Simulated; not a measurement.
Relaxed LaN (rock salt):

```
CELL_PARAMETERS angstrom
      0.00000     2.62571     2.62571
      2.62571     0.00000     2.62571
      2.62571     2.62571     0.00000
ATOMIC_POSITIONS crystal
  La 0.50000 0.50000 0.50000
  N  0.00000 0.00000 0.00000
```

The atoms are displaced by Q × the pattern below (from a DFPT mode at Γ, largest move 1; Q in Å), at fixed cell. It is one choice among 3 degenerate patterns.

```csv
atom,x,y,z
La1,0.000,0.000,-0.101
N2,0.000,0.000,1.000
```

Calculation: PBEsol (plane waves to 420 eV, PAW, scalar-relativistic). k mesh 15×15×15 (Γ-centred), Fermi-Dirac smearing 0.05 eV. With partly filled bands, energies and forces of such displacements shift with the k mesh and the smearing. At this level the bands of LaN touch or barely overlap. LaN is run without spin polarisation. LaN was relaxed with its symmetry unable to fall. The relaxation of LaN began in P3_121 and ended in this group.

```
Q (Å)   −dE/dQ from forces (eV/Å)
------  -------------------------
-0.275                      0.624
-0.229                      0.349
-0.183                      0.132
-0.138                     -0.023
-0.092                     -0.106
-0.046                     -0.092
0.000                       0.000
0.046                       0.092
0.092                       0.106
0.138                       0.023
0.183                      -0.132
0.229                      -0.349
0.275                      -0.624
```

### Question
What harmonic wavenumber does the curvature at Q = 0 give?

### Answer
201i cm⁻¹. E″ = -2.29 eV/Å², M = Σ mᵢ|uᵢ|² = 15.4 u, ν̃ = 521.5·√(|E″|/M), imaginary since E″ < 0.

(A displaced cell: forces are minus the slopes of the energy, force constants its curvatures, and phonons follow from these.)
